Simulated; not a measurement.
GaN in space group P6_3mc (No. 186; Pearson symbol hP12) at seven volumes, plane-wave PAW LDA, shape and atoms relaxed at each. One row is withheld.

```csv
V (Å³/atom),P (GPa),gap on the k-mesh (eV)
10.058,?,?
10.390,14.33,2.42
10.721,6.59,2.21
11.053,0.00,2.01
11.384,-5.61,1.82
11.716,-10.38,1.63
12.048,-14.43,1.44
```

### Question
Fit the shown pressures and predict the withheld one.

### Answer
P = (3/2)B₀(x^(7/2) − x^(5/2))[1 + (3/4)(B′ − 4)(x − 1)] with x = (V₀/V)^(2/3). Least squares on the six rows gives V₀ = 11.053 Å³/atom, B₀ = 202 GPa, B′ = 4.41. At V = 10.058, x = 1.0649 and P = 23.48 GPa. The run itself gave 23.42 GPa.

### Question
Do the same for the gap.

### Answer
A parabola in y = ln(V/V₀) gives E_g = 2.01 + (-6.6)y + (0)y² eV; at y = -0.0943 that is 2.63 eV. The run gave 2.63 eV.

A made-up cell: these elements were put on the sites of a structure type. Its sites differ from those of the usual phase in this space group: another stacking or structure type. The LDA relaxation kept the symmetry of its start; phonons on a q-mesh show no instability. Spin–orbit coupling is left out wherever it is not named.

Potentials: the later of the program's two PAW sets.
